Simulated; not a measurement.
An input:

Input:
```yaml
crystal:
  lattice:
    - [3.2951020977, 0.0, 0.0]
    - [0.0, 3.2951020977, 0.0]
    - [0.0, 0.0, 3.2951020977]
  atoms:
    - { symbol: Mo, position: [0.0, 0.0, 0.0] }
    - { symbol: Te, position: [0.5, 0.5, 0.5] }
kpoints:
  mp_grid: { grid: [12, 12, 12] }
  band_path:
    path:
      - [[0.0, 0.0, 0.0], [0.0, 0.5, 0.0], [0.5, 0.5, 0.0], [0.0, 0.0, 0.0], [0.5, 0.5, 0.5], [0.0, 0.5, 0.0]]  # Γ-X-M-Γ-R-X
      - [[0.5, 0.5, 0.5], [0.5, 0.5, 0.0]]  # R-M
    npoints: 18
basis: { xc_grid: 2 }
hamiltonian:
  xc: pbesol
  pseudopotentials: { paw: { folder: ./paw }, kind: paw }
scf:
  n_extra_bands: 8
  convergence: { dr2_threshold: 0.0000000001 }
  occupations: { method: gaussian, width: 0.05 }
checkpoint: { write: metal.run }
output:
  forces: true
  stress: true
  eigenvalues: true
  cutoff_correction: 700 eV
  dos:
    e_range: [-15.0, 12.0]
    de: 0.05
    nscf_kmesh: { grid: [19, 19, 19] }
    projected: { site_lists: { cell: [Mo, Te] } }
```

Problem. How many symmetry operations and irreducible k-points will the run report?

Solution. 48 operations, 84 of 1728 k-points.

Problem. With a cutoff of 420 eV, how many plane waves at Γ?

Solution. 739.

It took around 10 core-seconds (rough) on shared server cores.

Space group Pm-3m (CsCl type). The start of the workflow was typed in or built on a structure type; neither database checked (COD, Materials Project) lists it. Its standing as an ambient phase is unchecked. Symmetry was held in the PBEsol relaxation; of distortions, only those at the zone centre were tested. No spin polarisation was allowed. Its formation energy is positive at this level, so the cell may be metastable or incomplete. Spin–orbit coupling is left out wherever it is not named.

Potentials: the earlier of the program's two PAW sets. The files were generated under PBE; for other functionals the program regenerates the frozen cores, and for LDA and PBEsol the local potential too.

The program is a plane-wave DFT code.
